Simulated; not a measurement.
MgSe (rock salt, Fm-3m), a = 5.508 Å, b = 5.508 Å, c = 5.508 Å, α = 90.00°, β = 90.00°, γ = 90.00°; the cell used has 2 atoms.

Relaxed with PBE.

Task: Decompose the optical modes at the zone centre into irreducible representations, and say which are infrared and Raman allowed.

Result: Point group m-3m: Γ_opt = T1u. Infrared: T1u. Raman: none.

Task: Assign frequencies (DFPT, plane-wave PAW PBE; without the LO–TO term).

Result: T1u 172 cm⁻¹.

The PBE relaxation kept the symmetry of its start; phonons on a q-mesh show no instability.

Potentials: the later of the program's two PAW sets.
